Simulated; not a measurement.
CsHgF₃ (cubic perovskite, space group No. 221), PBEsol (plane waves, PAW). The conduction-band minimum lies at Γ, with 1 equivalent valley. Second derivatives d²E/dk² of the lowest band at one valley (eV·Å²), along Cartesian directions:

```
direction  d²E/dk²
---------  -------
[100]        23.94
[010]        23.94
[001]        23.94
[110]        23.94
[101]        23.94
[011]        23.94
```

**Question.** Find the principal effective masses, the density-of-states mass and the conductivity mass.

**Answer.** Off-diagonal terms follow from H_xy = H[110] − (H_xx + H_yy)/2, and m*/mₑ = 7.620 eV·Å² over each eigenvalue: 0.32, 0.32, 0.32. One valley's DOS mass (m₁m₂m₃)^(1/3) = 0.32, conductivity mass 3/(Σ 1/mᵢ) = 0.32 mₑ.

**Question.** What effective density of states Nc follows at 300 K for parabolic valleys?

**Answer.** Nc = 2.509e19 × 1 × (0.32)^(3/2) ≈ 4.5e18 cm⁻³.

Space group Pm-3m (cubic perovskite). The workflow started from a Materials Project entry (that database holds measured and hypothetical structures alike); the Crystallography Open Database files this formula in space group No. 221, but the cells were not matched. Whether it is the stable phase at ambient conditions was not checked. The PBEsol relaxation kept the symmetry of its start; its stability against distortions is not shown here. Spin–orbit coupling is left out wherever it is not named.

Potentials: the later of the program's two PAW sets.

Edges and masses are those of Kohn–Sham bands, whose gap is no quasiparticle gap.
